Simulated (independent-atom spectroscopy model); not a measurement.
**X-ray reflectivity of V / Si**

Model calculation of the specular X-ray reflectivity by Parratt recursion with Névot-Croce roughness and Henke factors; no beam divergence or background; θ is the grazing angle of incidence, not 2θ. Photon energy 10000 eV; layers from the top.

```csv
layer,density (g/cm³),thickness (nm),roughness of its top (nm)
V,5.22,1.82,0.58
Si,2.33,substrate,0.45
```

```csv
θ (°),log₁₀ R
0.1,-0.02
0.15,-0.04
0.2,-0.75
0.25,-1.27
0.3,-1.59
0.35,-1.82
0.4,-2.01
0.45,-2.17
0.5,-2.32
0.55,-2.45
0.6,-2.58
0.65,-2.71
0.7,-2.83
0.75,-2.95
0.8,-3.07
0.85,-3.19
0.9,-3.31
0.95,-3.44
1,-3.56
1.05,-3.69
1.1,-3.82
1.15,-3.95
1.2,-4.09
1.25,-4.24
1.3,-4.39
1.35,-4.54
1.4,-4.70
1.45,-4.87
1.5,-5.06
1.55,-5.25
1.6,-5.45
1.65,-5.68
1.7,-5.92
1.75,-6.20
1.8,-6.51
1.85,-6.89
1.9,-7.38
1.95,-7.97
2,-8.04
2.05,-7.68
```

The reflectivity stays below one half from 0.2° on. Away from its ends the grid shows 1 minimum deeper than 0.02 in log₁₀ R, and log₁₀ R is -7.7 at 2.05°.
